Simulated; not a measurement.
The following input was run with an electronic-structure code.

```yaml
crystal:
  lattice:
    - [0.0, 3.7905801532, 3.7905801532]
    - [3.7905801532, 0.0, 3.7905801532]
    - [3.7905801532, 3.7905801532, 0.0]
  atoms:
    - { symbol: Na, position: [0.75, 0.75, 0.75] }
    - { symbol: Na, position: [0.5, 0.5, 0.5] }
    - { symbol: Pt, position: [0.125, 0.125, 0.125] }
    - { symbol: Pt, position: [0.625, 0.125, 0.125] }
    - { symbol: Pt, position: [0.125, 0.125, 0.625] }
    - { symbol: Pt, position: [0.125, 0.625, 0.125] }
basis:
  ecutwfc: 500
kpoints:
  mp_grid: { grid: [8, 8, 8] }
  band_path:
    path:
      - [[0.0, 0.0, 0.0], [0.5, 0.0, 0.5], [0.625, 0.25, 0.625]]
      - [[0.375, 0.375, 0.75], [0.0, 0.0, 0.0], [0.5, 0.5, 0.5], [0.5, 0.25, 0.75], [0.5, 0.0, 0.5]]
    npoints: 14
hamiltonian:
  xc: r2scan
scf:
  occupations: { method: gaussian, width: 0.1 }
output:
  forces: true
  stress: true
  eigenvalues: true
  populations: true
  dos: { projected: true, de: 0.02, nscf_kmesh: { grid: [12, 12, 12] } }
  bader: true
```

It can be run as
```bash
dft run input.yaml --threads 1 --pin off --backend cpu --events-out ev --progress --plain --runs-dir out  # memory cap (--max-ram) not shown
```

Computed with DFT r2SCAN, scalar-relativistic, plane waves, PAW.

Part of what the program printed, abridged:

```
Pseudopotentials: kind: paw
Pseudopotential: Na, paw, valence charge 9, recommended cutoff 500 eV (meta_gga)
Pseudopotential: Pt, paw, valence charge 18, recommended cutoff 500 eV (meta_gga)
Functional definition: r2SCAN
Crystal: 6 atoms, lattice volume = 108.930 Å³
Basis set: ecut = 500 eV, 2733 PW (Γ), exchange–correlation on 160×160×160 points (64 copies of the dense FFT grid, shifted against one another)
Bands: 54, of which v1, the nominal top of the filled ones, is band 45 counted from 1 (44 counted from 0)
Symmetry: 48 space group operations
Space group: Fd-3m (ITA 227), of the structure as read, at distance tolerance 4.8e-5 Å
k-points: 29 of 512
Initial density: superposition of atomic densities (neutral atoms: chi_scale 0, normalization atom), corrected by the library's trained network
Initial wavefunctions: pseudopotential atomic-orbital guess
Functional: x = r2scan, c = r2scan; τ floored in thin density (d = 2e-4 eV/Å³)
SCF iter   1: F=—  HF=-53126.920519 eV  |F-HF|=—  |Δ(HF+E_count)|=         —  Δρ=1.33e-2  dr2=1.67e-1  dr2_τ=8.43e-2  ethr=1.77e-3  ⟨swp⟩=5.5  Hψ=5323  notcnv=0  defer=29
SCF iter   2: F=—  HF=-53126.977245 eV  |F-HF|=—  |Δ(HF+E_count)|=   5.67e-2  Δρ=1.10e-2  dr2=1.34e-1  dr2_τ=2.26e-2  ethr=1.85e-4  ⟨swp⟩=2.0  Hψ=3128  notcnv=0  defer=95
SCF iter   3: F=—  HF=-53126.940357 eV  |F-HF|=—  |Δ(HF+E_count)|=   3.69e-2  Δρ=1.29e-3  dr2=2.45e-3  dr2_τ=2.94e-4  ethr=1.48e-4  ⟨swp⟩=2.6  Hψ=2624  notcnv=0  defer=95
SCF iter   4: F=—  HF=-53126.939942 eV  |F-HF|=—  |Δ(HF+E_count)|=   4.15e-4  Δρ=2.90e-4  dr2=4.20e-5  dr2_τ=8.29e-6  ethr=2.73e-6  ⟨swp⟩=2.2  Hψ=2181  notcnv=0  defer=95
SCF iter   5: F=—  HF=-53126.939970 eV  |F-HF|=—  |Δ(HF+E_count)|=   2.83e-5  Δρ=6.73e-5  dr2=1.51e-6  dr2_τ=4.98e-7  ethr=4.67e-8  ⟨swp⟩=2.0  Hψ=2486  notcnv=0  defer=95
SCF iter   6: F=—  HF=-53126.939973 eV  |F-HF|=—  |Δ(HF+E_count)|=   3.03e-6  Δρ=1.44e-5  dr2=2.20e-7  dr2_τ=2.68e-8  ethr=1.11e-10  ⟨swp⟩=10.1  Hψ=7342  notcnv=0
SCF iter   7: F=-53126.939973 eV  HF=-53126.939973 eV  |F-HF|=4.31e-9  |Δ(HF+E_count)|=   1.21e-7  Δρ=3.06e-6  dr2=1.14e-8  dr2_τ=7.61e-10  ethr=1.11e-10  ⟨swp⟩=4.0  Hψ=4890  notcnv=0
SCF 1 converged in 7 iterations: F = -53126.939973 eV  dr2 = 1.14e-8
SCF converged after 7 iterations
Free energy (F): -53126.939973 eV
Harris-Foulkes:  -53126.939973 eV  (|F-HF|=4.31e-9)
Internal energy: -53126.922742 eV  (E = F + TS)
E sigma→0 (E₀):  -53126.931358 eV
Entropy (-TS):   -0.017231 eV (-2.872 meV/atom)
Fermi energy:    13.249549 eV
--- Per-component energies (eV) ---
  E_band       = -1507.559250
  E_kinetic    = 2794.927185
  E_local      = -10832.107054  (includes V_loc(G=0)·N_el)
  E_nonlocal   = 1039.196070
  E_hartree    = 4078.204982
  E_xc         = -1074.735191
  E_vxc        = -1463.429197  (∫ρ·V_xc dr)
  E_paw        = -38455.969130  (= ΣΔE_a)
  E_vpaw       = -1300.167491  (= ΣTr[D̂ρ^β])
  E_aug_tail   = 0.000581  (compensation charges beyond the density's cutoff)
  E_vtau       = 97.618469  (kinetic-family band-sum trace: ∫τ·v_τ [+ j·A + Jᵃ·Aᵃ] dr)
  E_ewald      = -10675.461673
  E_core_change = -0.978512  (= ΣΔE_core)
  E_smearing   = -0.017231  (= −TS)
--- Forces (eV/Å), atoms counted from 1 ---
  atom   1  Na     0.00000000     0.00000000     0.00000000
  atom   2  Na     0.00000000     0.00000000     0.00000000
  atom   3  Pt     0.00000000     0.00000000     0.00000000
  atom   4  Pt     0.00000000     0.00000000     0.00000000
  atom   5  Pt     0.00000000     0.00000000     0.00000000
  atom   6  Pt     0.00000000     0.00000000     0.00000000
--- Stress (GPa, compression-positive) ---
       -3.782505       0.000000       0.000000
        0.000000      -3.782505       0.000000
        0.000000       0.000000      -3.782505
  P = ⅓ Tr σ = -3.7825 GPa (-37.825 kbar)
--- Band table (eV; the first three rows and the last of 29) ---
  k-point 0: bands = ["-86.5651", "-86.5233", "-86.5233", "-86.5233", "-40.8177", "-40.3712", "-40.3712", "-40.3712", "-40.1692", "-40.1624", "-40.1027", "-40.1027", "-39.9886", "-39.9886", "-39.9886", "-39.8916", "-39.8916", "-39.8916", "-10.6144", "-10.6144", "-10.6144", "-10.5796", "-10.5796", "-10.5796", "4.7260", "7.7124", "7.7944", "7.7944", "7.7944", "8.9676", "8.9676", "9.4285", "9.4285", "9.4285", "12.3326", "12.3326", "12.3326", "12.3683", "12.3683", "12.3683", "12.5720", "12.5720", "14.7471", "14.7471", "14.7471", "14.8402", "15.7206", "15.7206", "15.7206", "18.1162", "18.1162", "20.1785", "20.1785", "20.1785"]
  k-point 1: bands = ["-86.5639", "-86.5245", "-86.5233", "-86.5233", "-40.8030", "-40.3753", "-40.3665", "-40.3665", "-40.1693", "-40.1626", "-40.0994", "-40.0994", "-40.0001", "-39.9900", "-39.9900", "-39.8986", "-39.8986", "-39.8916", "-10.6149", "-10.6149", "-10.6141", "-10.5802", "-10.5790", "-10.5790", "4.8702", "7.8231", "7.8329", "7.8895", "7.8895", "9.0234", "9.0234", "9.4191", "9.5134", "9.5134", "12.0300", "12.2303", "12.2303", "12.3000", "12.3000", "12.3594", "12.4927", "12.4927", "14.1183", "14.1183", "14.2378", "14.7471", "15.4926", "16.1993", "16.1993", "18.1090", "18.1090", "20.3118", "20.3118", "20.9714"]
  k-point 2: bands = ["-86.5607", "-86.5277", "-86.5233", "-86.5233", "-40.7640", "-40.3878", "-40.3550", "-40.3550", "-40.1700", "-40.1632", "-40.0891", "-40.0891", "-40.0280", "-39.9950", "-39.9950", "-39.9161", "-39.9161", "-39.8916", "-10.6160", "-10.6160", "-10.6141", "-10.5810", "-10.5778", "-10.5778", "5.2561", "7.9682", "8.1264", "8.1264", "8.1359", "9.2018", "9.2018", "9.4064", "9.7830", "9.7830", "11.2955", "11.7353", "11.7353", "12.1645", "12.1645", "12.3379", "12.4257", "12.4257", "12.6900", "13.1978", "13.1978", "14.7469", "15.5261", "16.6765", "16.6765", "18.1559", "18.1559", "20.7551", "20.7551", "21.6478"]
  k-point 28: bands = ["-86.5442", "-86.5442", "-86.5233", "-86.5233", "-40.5638", "-40.5638", "-40.3039", "-40.3039", "-40.1695", "-40.1695", "-40.0792", "-40.0792", "-40.0344", "-40.0344", "-39.9732", "-39.9732", "-39.9387", "-39.9387", "-10.6226", "-10.6226", "-10.5972", "-10.5972", "-10.5722", "-10.5722", "7.3843", "7.3843", "8.8738", "8.8738", "9.5669", "9.5669", "9.6833", "9.6833", "10.2096", "10.2096", "10.4946", "10.4946", "10.6459", "10.6459", "11.3153", "11.3153", "11.7708", "11.7708", "12.2240", "12.2240", "13.0035", "13.0035", "14.3816", "14.3816", "19.0133", "19.0133", "20.0261", "20.0261", "23.8702", "23.8702"]
--- Löwdin populations: 6 sites ---
  site symbol q [e]
     0     Na      8.4506
     1     Na      8.4506
     2     Pt     18.1551
     3     Pt     18.1551
     4     Pt     18.1551
     5     Pt     18.1551
  spilling = 0.005316 (of n_electrons = 90.000000)
--- Bader charges: 6 sites ---
  site symbol charge [e]  shift [e]
     0     Na      0.8350     0.0000
     1     Na      0.8350     0.0000
     2     Pt     -0.4175     0.0000
     3     Pt     -0.4175     0.0000
     4     Pt     -0.4175     0.0000
     5     Pt     -0.4175     0.0000
  estimated error of the sums over rays = 1.4e-4 e
```

Self-consistency was reached.

Spin–orbit coupling is left out, which can shift energies with elements as heavy as these.

Run time: the r2SCAN single point behind this (6 atoms in its input) needed 1.8 min of wall time on one thread (processor not recorded). The program was a development build.
